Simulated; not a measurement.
At an interface, oxygen moves towards the element that binds it most strongly. Formation energy per oxygen atom ranks the binary oxides, and the reference for it cancels in every difference.

α-quartz SiO2 serves as the reference. Reaction per O atom: the row's oxide plus the reference's other element gives the reference oxide plus the row's element.

Methods, by column (unnamed code with an older set of its potentials): ΔH_f: r²SCAN, 0 K, against the elements in the same set-up, no fitted corrections; the partner's electronegativity: pymatgen's element table.

Spin–orbit coupling is left out unless named. ΔH_f counts from the lowest computed solid of each element, oxygen or nitrogen as a molecular crystal: Ga (Cmce), O (C2/m, antiferromagnetic), Si (Fd-3m), Sn (Fd-3m), Zr (P6_3/mmc).

Working rules: energy per O = ΔH_f × atoms per O; reaction energy = reference − row (positive: the row is not reduced).

| crystal | ΔH_f (eV/atom) | atoms per O | electronegativity of the partner (Pauling) | energy per O (eV) | reaction energy (eV) |
|---|---|---|---|---|---|
| α-quartz SiO2, reference | −2.991 | 1.500 | 1.90 | −4.487 | 0.00 |
| monoclinic ZrO2 | −3.715 | 1.500 | 1.33 | −3.065 | −1.42 |
| β-Ga2O3 | −2.060 | 1.667 | 1.81 | −3.434 | −1.05 |
| SnO2 (rutile) | −1.839 | 1.500 | 1.96 | −2.759 | −1.73 |

Q: In one row the value of «energy per O (eV)» was worked out wrongly and carried along the row. Which row, and what follows once it is corrected?

A: The row of monoclinic ZrO2 shows −3.065. From its own inputs, energy per O: −3.715 × 1.500 = −5.573 eV. Carried on: reaction energy: (−4.487) − (−5.573) = 1.09 eV. The other rows agree with the rules.

With the correction: Ranking by reaction energy, most stable first: monoclinic ZrO2 (1.09 ± 0.065), α-quartz SiO2 (0.00 ± 0.065), β-Ga2O3 (−1.05 ± 0.071), SnO2 (−1.73 ± 0.065). The ± follows from allowances picked for this note (ΔH_f 0.04 eV/atom, 0.025 eV on the figure itself), carried to first order and added in quadrature, each row's own inputs moving alone; ≈ joins neighbours closer than their two ± added in quadrature. 1 of the 3 others clearly beat the reference on this figure.

Lower oxides of the row's element, ternary and intermetallic products and entropy are ignored and can undo a positive result. Uncorrected formation energies carry the functional's error for the molecule, which cancels in the reaction energy. Phases over 50 meV/atom above the lowest one at hand were not drawn (by r²SCAN where it compared them, else by the largest value; a layered or molecular lowest phase counts only with a dispersion term); other phases could lie lower still. Rows were sampled with a lean to familiar crystals, related or not, whatever their agreement with measurement; tables with many equal figures were not kept. Limits of the draw: ΔH_f under −0.1 eV/atom; for ΔH_f, runs without a dispersion term, no Mn, and elements whose lowest cell is their usual one. As a rule kept out of such tables: 4f compounds, open-shell compounds run without a Hubbard term, cells found unstable in the tests at hand, cells close to a higher symmetry, and runs set to a pressure or over 12 % in volume from the crystal's fullest run.
